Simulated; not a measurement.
Phonons of ScSi (space group Cmcm) at Γ, S = (0.5, 0.0, 0.0), Y = (0.5, 0.5, 0.0), Z = (0.0, 0.0, 0.5).

ScSi (space group Cmcm)

```xyz
4
Lattice="1.9543 -4.8663 0.0000 1.9543 4.8663 0.0000 0.0000 0.0000 3.6107" Properties=species:S:1:pos:R:3 pbc="T T T"
Sc     1.9543     3.5149     2.7080
Sc     1.9543    -3.5149     0.9027
Si     1.9543     0.7956     2.7080
Si     1.9543    -0.7956     0.9027
```

Level of theory: LDA (plane waves to 420 eV, PAW, scalar-relativistic). DFPT wavenumbers on a 14×14×14 k mesh, in cm⁻¹ and rounded to 5; i marks imaginary ones, q is in fractions of the reciprocal vectors of the cell shown, and the three acoustic modes at Γ are left out. The program warned that its band solver left a few bands short of their tolerance. ScSi is run without spin polarisation. ScSi was relaxed with its symmetry unable to fall. This structure of ScSi comes from the Materials Project and wasn't matched to a measured cell, so whether it has been observed is unchecked.

```csv
q,wavenumbers (cm⁻¹)
Γ,"195, 220, 230, 295, 315, 330, 355, 390, 405"
"S = (0.5, 0.0, 0.0)","155, 210, 220, 225, 230, 250, 250, 280, 300, 320, 380, 390"
"Y = (0.5, 0.5, 0.0)","90, 110, 170, 195, 210, 245, 250, 320, 330, 355, 370, 410"
"Z = (0.0, 0.0, 0.5)","160 (×2), 230 (×2), 235 (×2), 280 (×2), 295 (×2), 385 (×2)"
```

The structure shows no imaginary mode at these points (lowest 90 cm⁻¹ at Y = (0.5, 0.5, 0.0)); other wave vectors were not tested.

Highest mode: 410 cm⁻¹ at Y = (0.5, 0.5, 0.0).
